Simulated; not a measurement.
**Structure search for Ti₂TeS**

The calculation used DFT PBE, scalar-relativistic, plane waves, PAW. Settings: cutoff 420 eV, Γ-centred meshes spaced at most about 0.3 Å⁻¹, and about 0.25 Å⁻¹ or finer for metals (2π included), Gaussian smearing. No spin polarisation.

The zero of energy is the elements' standard structures at the same level; no fitted shifts are applied.

These are static total energies at zero pressure. Larger cells and other orderings weren't all tried, so the list isn't exhaustive. The k mesh leaves some 4 meV/atom of noise in the energy of each metallic cell. These runs have no spin–orbit coupling, which can matter for Te. The reference forms of S and Te are held partly by dispersion forces, which this level lacks.

Invented guesses were relaxed alike, and ends that match in structure were merged. ΔE counts from the first row. Coordination counts S or Te atoms around Ti (for each partner element, those within 1.25 times its shortest distance or 1.15 times the sum of covalent radii, where it is the nearest in units of that sum or under 1.3; a slash parts the counts of unlike sites). The ends were matched against large subsets of the Crystallography Open Database and the Materials Project, so a missing match doesn't prove that a structure is unreported.

```tsv
#	reached from	type and space group	atoms	Å³/atom	coordination	ΔE (meV/atom)	gap on mesh (eV)	in databases
1	a relaxed cell, shaken at random and relaxed again	Pnma (No. 62)	16	18.2	Ti 6	0	0.00	no match
2	a cell proposed by chemical analogy	P6_3/mmc (No. 194)	8	18.4	Ti 6	10	0.00	no match
3	a cell proposed by chemical analogy	P-6m2 (No. 187)	4	18.0	Ti 6	12	0.00	no match
4	Ni2SbTe type (P-6m2)	P-6m2 (No. 187)	4	17.9	Ti 6	41	0.00	no match
5	In2SnPb type (P4mm)	P4mm (No. 99)	4	18.9	Ti 5/6	44	0.00	no match
6	a cell proposed by chemical analogy	R-3m (No. 166)	4	18.5	Ti 6	46	0.00	no match
7	LiTaS2 type (P6_3/mmc)	P6_3/mmc (No. 194)	8	18.2	Ti 6	96	0.00	no match
8	a known structure type	P-3m1 (No. 164)	4	18.4	Ti 6	146	0.00	-
```

The lowest: Space group Pnma (No. 62), orthorhombic, a = 12.274 Å, b = 3.644 Å, c = 6.504 Å. Around Ti on its first site lie 3 S at 2.41–2.45 Å and 3 Te at 2.82–2.98 Å; Ti on its second site has 3 S at 2.45–2.46 Å and 3 Te at 2.82–2.97 Å; around Te lie 6 Ti at 2.82–2.98 Å; around S lie 6 Ti at 2.41–2.46 Å. Its energy over the elements is −1.01 eV/atom. Whether it is stable depends on the other phases of the system, which aren't compared here. An observed structure of this formula, if there is one, may be missing.

Space group Pnma (No. 62). a = 12.274 Å, b = 3.644 Å, c = 6.504 Å, α = 90.00°, β = 90.00°, γ = 90.00°
| atom | site | symmetry | x | y | z |
| --- | --- | --- | --- | --- | --- |
| Ti | 4c | .m. | 0.4131 | 0.2500 | 0.8863 |
| Ti | 4c | .m. | 0.4037 | 0.7500 | 0.4535 |
| Te | 4c | .m. | 0.7446 | 0.2500 | 0.9077 |
| S | 4c | .m. | 0.5217 | 0.7500 | 0.7579 |

The second: Space group P6_3/mmc (No. 194), hexagonal, a = 3.719 Å, c = 12.259 Å. Around Ti lie 3 S at 2.42 Å, 3 Te at 2.90 Å and 3 Ti at 3.09 Å; around Te lie 6 Ti at 2.90 Å; S is surrounded by 6 Ti at 2.42 Å. Counting S or Te atoms around Ti, the first and the second both have Ti 6. The first is the arrangement of the second in a distorted form. Cells relaxed within their symmetry can be saddle points. Some candidate types were left out of the draw beforehand, so a known form may be missing.
